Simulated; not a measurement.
Given:

Starting cell, CaTiO$_{3}$ (cubic perovskite):

```
CELL_PARAMETERS angstrom
      7.68194     0.00000     0.00000
      3.84097     3.84097     0.00000
      0.00000     0.00000     3.84097
ATOMIC_POSITIONS crystal
  Ca 0.00000 0.00000 0.00000
  Ca 0.50000 0.00000 0.00000
  Ti 0.00000 0.50000 0.50000
  Ti 0.50000 0.50000 0.50000
  O  0.75000 0.50000 0.50000
  O  0.25000 0.50000 0.50000
  O  0.00000 0.50000 0.00000
  O  0.50000 0.50000 0.00000
  O  0.25000 0.00000 0.50000
  O  0.75000 0.00000 0.50000
```

The atoms are displaced by Q × the pattern below (from a DFPT mode at M = (0.5, 0.5, 0.0), largest move 1; Q in Å), at fixed cell. (q is in reciprocal vectors of the primitive cell; the cell shown is doubled to hold the pattern.)

| atom | x | y | z |
|---|---|---|---|
| O5 | 0.000 | -1.000 | 0.000 |
| O6 | 0.000 | 1.000 | 0.000 |
| O9 | 1.000 | 0.000 | 0.000 |
| O10 | -1.000 | 0.000 | 0.000 |

Atoms not listed stay in place.

Method: PBEsol (plane waves to 420 eV, PAW, scalar-relativistic). k mesh 9×9×9 (Γ-centred), Fermi-Dirac smearing 0.05 eV. The energy includes the smearing's −TS. CaTiO3 is run without spin polarisation. CaTiO3 was relaxed with its symmetry unable to fall. This is a high-temperature form of CaTiO3. ΔE is measured from the undisplaced structure.

The scan covers Q from -0.660 to 0.660 Å in 13 points.

Question: Is this a single well or a double well?

Answer: A double well: the undisplaced structure is a maximum between two minima.

Question: Which space group does the distorted structure have?

Answer: P4/mbm (No. 127), lowered from Pm-3m.

Question: By a smooth curve through the points, how far does the most displaced atom move to reach the deepest minimum?

Answer: 0.42 Å from zero.

Question: By a smooth curve, how deep is the well, measured from the undisplaced structure?

Answer: 378 meV/cell, cell held fixed.

Question: What is the energy change at Q = 0.660 Å?

Answer: 309 meV/cell.

(A displaced cell: forces are minus the slopes of the energy, force constants its curvatures, and phonons follow from these.)
